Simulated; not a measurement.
input.yaml

```yaml
crystal:
  lattice:
    - [14.0, 0.0, 0.0]
    - [0.0, 14.4, 0.0]
    - [0.0, 0.0, 14.8]
  atoms:
    - { symbol: Nb, position: [0.5, 0.5, 0.5], spin: 7.0 }
  symmetry: { detect: false, time_reversal: true }
hamiltonian:
  xc: pbe
  pseudopotentials:
    kind: paw
    paw:
      Nb: "pseudopotentials/Nb.paw"
basis:
  ecutwfc: 420
  fft_grid_basis: typed
kpoints:
  mp_grid: { grid: [1, 1, 1], shift: [0, 0, 0] }
magnetization:
  spin_polarized: true
scf:
  occupations: { method: fermi_dirac, width: 0.01 }
```

Terminal output

```
Warning: where an SCF of this run starts from atoms to list the orders of its open shells, Nb (site 0, from 0) starts with 4.00 μB on its 4d shell and 1.00 μB on its 5s shell, in the place of the 7.00 μB that the deck gives it: its open shells can hold no more by Hund's first rule. To start from spheres of the given moment, type scf.initial_density.shell_occupations: []
Engine: dft, aarch64-unknown-linux-gnu
Pseudopotentials: kind: paw
Pseudopotential: Nb, paw, valence charge 13, recommended cutoff 420 eV (normal) 
Functional definition: PBE
  parameter kappa = 0.804
  parameter beta = 0.06672455060314922
  exchange = pbe_x(kappa = kappa, mu = beta*pi^2/3)
  correlation = pbe_c(beta = beta)
Crystal: 1 atoms, lattice volume = 2983.680 Å³
Basis set: ecut = 420 eV, 58327 PW (Γ)
Bands: 14, of which v1, the nominal top of the filled ones, is band 7 counted from 1 (6 counted from 0)
Symmetry: 1 space group operations
k-points: 1
Non-local potential: Nb, projectors of the file, l = 0: 3, l = 1: 2, l = 2: 2, l = 3: 1
PAW form: soft (Blöchl's): semilocal exchange-correlation on the pseudo side does not see the compensation charge
PAW one-centre angular grid: Nb, 590 points (default); XC on 64 Gauss nodes
Initial density: superposition of atomic densities (neutral atoms: chi_scale 0, normalization atom)
Starting moments: Σ|m| = 7 μB on 1 of 1 site
Initial wavefunctions: pseudopotential atomic-orbital guess
Functional: x = pbe(κ = 0.804, μ = 0.2195149727645171), c = pbe(β = 0.06672455060314922)
iter 1 solved again at ethr=3.53e-4 eV; its pass at ethr=3.10e-3 eV (dr2=4.59e-2 eV) is discarded
SCF iter   1: F=—  HF=-4545.231119 eV  |F-HF|=—  |Δ(HF+E_count)|=         —  Δρ=6.39e-4 (↑6.39e-4 ↓4.42e-4)  dr2=4.98e-2  dr2_m=5.02e-3  M=5.000 μB ∫|m|=5.001 μB  β_m=0.30  ethr=3.53e-4  ⟨swp⟩=1.0  Hψ=230  notcnv=0
Mixer restart at iter 1: flushing history
spin=Collinear: Resta preconditioning applied to the charge; magnetization (m = ρ↑ − ρ↓) channel mixes plain (no charge-response kernel on spin).
SCF iter   2: F=—  HF=-4545.230156 eV  |F-HF|=—  |Δ(HF+E_count)|=   9.63e-4  Δρ=4.10e-4 (↑4.10e-4 ↓2.73e-4)  dr2=9.76e-3  dr2_m=2.75e-3  M=5.000 μB ∫|m|=5.001 μB  β_m=0.42  ethr=3.53e-4  ⟨swp⟩=2.5  Hψ=57  notcnv=0
SCF iter   3: F=—  HF=-4545.335269 eV  |F-HF|=—  |Δ(HF+E_count)|=         —  Δρ=2.80e-3 (↑2.80e-3 ↓1.23e-4)  dr2=7.57e-2  dr2_m=5.40e-2  M=5.000 μB ∫|m|=5.001 μB  β_m=1.00  ethr=7.51e-5  ⟨swp⟩=3.0  Hψ=67  notcnv=0  κ⁻¹=1.0e0(r=1)
SCF iter   4: F=—  HF=-4545.293774 eV  |F-HF|=—  |Δ(HF+E_count)|=   4.15e-2  Δρ=1.41e-4 (↑1.41e-4 ↓1.16e-4)  dr2=2.74e-4  dr2_m=3.61e-4  M=5.000 μB ∫|m|=5.001 μB  β_m=0.42  ethr=3.85e-4  ⟨swp⟩=2.5  Hψ=54  notcnv=0
SCF iter   5: F=—  HF=-4545.294560 eV  |F-HF|=—  |Δ(HF+E_count)|=   7.86e-4  Δρ=9.20e-5 (↑9.20e-5 ↓7.25e-5)  dr2=9.38e-5  dr2_m=1.54e-4  M=5.000 μB ∫|m|=5.001 μB  β_m=0.71  ethr=2.11e-6  ⟨swp⟩=4.0  Hψ=77  notcnv=0
SCF iter   6: F=—  HF=-4545.295058 eV  |F-HF|=—  |Δ(HF+E_count)|=   4.99e-4  Δρ=8.86e-6 (↑8.86e-6 ↓7.04e-6)  dr2=4.24e-6  dr2_m=8.33e-7  M=5.000 μB ∫|m|=5.001 μB  β_m=0.65  ethr=7.22e-7  ⟨swp⟩=3.5  Hψ=68  notcnv=0
SCF iter   7: F=—  HF=-4545.295066 eV  |F-HF|=—  |Δ(HF+E_count)|=   8.24e-6  Δρ=2.34e-6 (↑2.34e-6 ↓7.80e-7)  dr2=1.22e-7  dr2_m=3.01e-8  M=5.000 μB ∫|m|=5.001 μB  β_m=0.83  ethr=3.26e-8  ⟨swp⟩=3.0  Hψ=61  notcnv=0
SCF iter   8: F=—  HF=-4545.295067 eV  |F-HF|=—  |Δ(HF+E_count)|=   4.42e-7  Δρ=6.28e-7 (↑6.28e-7 ↓1.21e-7)  dr2=1.10e-8  dr2_m=2.20e-9  M=5.000 μB ∫|m|=5.001 μB  β_m=0.77  ethr=9.40e-10  ⟨swp⟩=2.0  Hψ=54  notcnv=0  defer=3
SCF iter   9: F=—  HF=-4545.295067 eV  |F-HF|=—  |Δ(HF+E_count)|=   2.52e-8  Δρ=3.69e-7 (↑3.69e-7 ↓8.12e-8)  dr2=2.28e-9  dr2_m=1.03e-9  M=5.000 μB ∫|m|=5.001 μB  β_m=0.88  ethr=8.44e-11  ⟨swp⟩=2.0  Hψ=37  notcnv=0  defer=3
SCF iter  10: F=—  HF=-4545.295067 eV  |F-HF|=—  |Δ(HF+E_count)|=   2.30e-9  Δρ=2.73e-7 (↑2.73e-7 ↓4.06e-8)  dr2=1.90e-9  dr2_m=5.48e-10  M=5.000 μB ∫|m|=5.001 μB  β_m=0.92  ethr=1.76e-11  ⟨swp⟩=3.0  Hψ=41  notcnv=0  defer=3
SCF iter  11: F=—  HF=-4545.295067 eV  |F-HF|=—  |Δ(HF+E_count)|=   1.75e-9  Δρ=2.76e-7 (↑2.76e-7 ↓1.58e-8)  dr2=1.46e-9  dr2_m=5.44e-10  M=5.000 μB ∫|m|=5.001 μB  β_m=0.96  ethr=1.46e-11  ⟨swp⟩=2.0  Hψ=37  notcnv=0  defer=3
SCF iter  12: F=-4545.295067 eV  HF=-4545.295067 eV  |F-HF|=4.84e-9  |Δ(HF+E_count)|=   6.14e-9  Δρ=1.55e-6 (↑1.55e-6 ↓3.85e-8)  dr2=4.53e-8  dr2_m=1.65e-8  M=5.000 μB ∫|m|=5.001 μB  ethr=1.12e-11  ⟨swp⟩=1.0  Hψ=89  notcnv=0
SCF 1 converged in 12 iterations: F = -4545.295067 eV  dr2 = 4.53e-8
iteration 12: the least curvature of the free energy that was read at this close is 0.002 (0.099 in the run's own bands): near zero (its residual is 0.004), and the free energy falls along no way that was tried (none was if the reading's last walks met no value under 0.05)
smearing (spin ↑): bands 8 to 9 share 1.000 electrons (bands counted from 0; each is filled to between 0.4997 and 0.5003 of a full level; at each k-point the levels lie within 2.4e-5 eV, against a smearing width of 0.0100 eV). The entropy term TS of this state is 0.0139 eV
SCF converged after 12 iterations
Magnetization: 5.0000 μB (9.0000 up, 4.0000 down)
Absolute magnetization: 5.0011 μB (∫|ρ↑−ρ↓|, with the PAW one-centre terms)
Spin contamination: 0.0007 ħ² per cell (⟨S²⟩ above its minimum at these occupations)
Per-site moments (μB) at R_I (Å): [(4.9997880450209635, 5.775)]
Free energy (F): -4545.295067 eV
Harris-Foulkes:  -4545.295067 eV  (|F-HF|=4.84e-9)
Internal energy: -4545.281204 eV  (E = F + TS)
E sigma→0 (E₀):  -4545.288135 eV
Entropy (-TS):   -0.013863 eV (-13.863 meV/atom)
Fermi energy:    -3.390211 eV
--- Per-component energies (eV) ---
  E_band       = -335.714015
  E_kinetic    = 392.433874
  E_local      = -2619.620575  (includes V_loc(G=0)·N_el)
  E_nonlocal   = 127.826260
  E_hartree    = 1040.072262
  E_xc         = -170.436397
  E_vxc        = -206.041388  (∫ρ·V_xc dr)
  E_paw        = -3075.937316  (= ΣΔE_a)
  E_vpaw       = -110.456782  (= ΣTr[D̂ρ^β])
  E_aug_tail   = 0.000008  (compensation charges beyond the density's cutoff)
  E_ewald      = -239.619320
  E_smearing   = -0.013863  (= −TS)
  E_closure    = 0.000000  (closes the sum)
  Σ components = -4545.295067   (vs F -4545.295067, Δ=0.00e0)
--- Band table (eV) ---
  k-point 0 ↑: bands = ["-58.5041", "-34.7717", "-34.7717", "-34.7713", "-4.3138", "-3.6481", "-3.6477", "-3.6477", "-3.3902", "-3.3902", "-1.2013", "-1.1999", "-1.1982", "-0.1383"]
  k-point 0 ↓: bands = ["-56.5832", "-32.5551", "-32.5551", "-32.5542", "-1.6834", "-0.9884", "-0.9877", "-0.7119", "-0.7111", "-0.7110", "0.2253", "0.7023", "0.7316", "0.7612"]
```

Command:

```sh
dft run input.yaml --threads 4 --pin off --max-ram 8192MiB --backend cpu --events-out ev --progress --plain --runs-dir out
```

On 4 threads of Arm Neoverse V2 (shared host) this took about 25 s of wall time and 95 s of CPU time, with 1.6 GiB at the peak.
